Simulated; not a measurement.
The relaxed structure here is a generated cell of FeNi: the first start was made by placing the elements on the sites of a structure type, and the end was not matched to a known phase here, so it may be hypothetical.

The end point of a relaxation of FeNi. Space group P6₃/mmc (No. 194). All values below come from PBEsol (plane waves to 420 eV, PAW, scalar-relativistic).

```cif
data_Fe4Ni4
_chemical_formula_sum 'Fe4 Ni4'
_space_group_name_H-M_alt 'P 1'
_space_group_IT_number 1
_cell_length_a 2.47460
_cell_length_b 2.47460
_cell_length_c 16.24333
_cell_angle_alpha 90.000
_cell_angle_beta 90.000
_cell_angle_gamma 120.000
loop_
_space_group_symop_operation_xyz
  'x, y, z'
loop_
_atom_site_label
_atom_site_type_symbol
_atom_site_fract_x
_atom_site_fract_y
_atom_site_fract_z
_atom_site_occupancy
Fe1 Fe 0.33333 0.66667 0.62512 1
Fe2 Fe 0.66667 0.33333 0.12512 1
Fe3 Fe 0.66667 0.33333 0.37488 1
Fe4 Fe 0.33333 0.66667 0.87488 1
Ni1 Ni 0.00000 0.00000 0.50000 1
Ni2 Ni 0.00000 0.00000 0.00000 1
Ni3 Ni 0.33333 0.66667 0.25000 1
Ni4 Ni 0.66667 0.33333 0.75000 1
```

For FeNi, the volume per atom comes out as 10.77 Å³ and the band gap is zero (metallic). The density of states at the Fermi level comes out as about 0.87 states/eV/atom (0.05 eV Fermi–Dirac broadening, 21×21×3 k-mesh). The magnetic moment is net 1.56 μB/atom, ferromagnetic, the shortest distances is Fe–Fe 2.47 Å; Ni–Ni 2.47 Å; Fe–Ni 2.48 Å and the k-mesh comes out as 21×21×3.

Spin state reached: ferromagnetic (net 1.56 μB/atom), from parallel starting moments; other spin orders were not run from this start.

The run could not lose the symmetry of its start; a randomly shaken copy of 8 atoms returns to this structure.
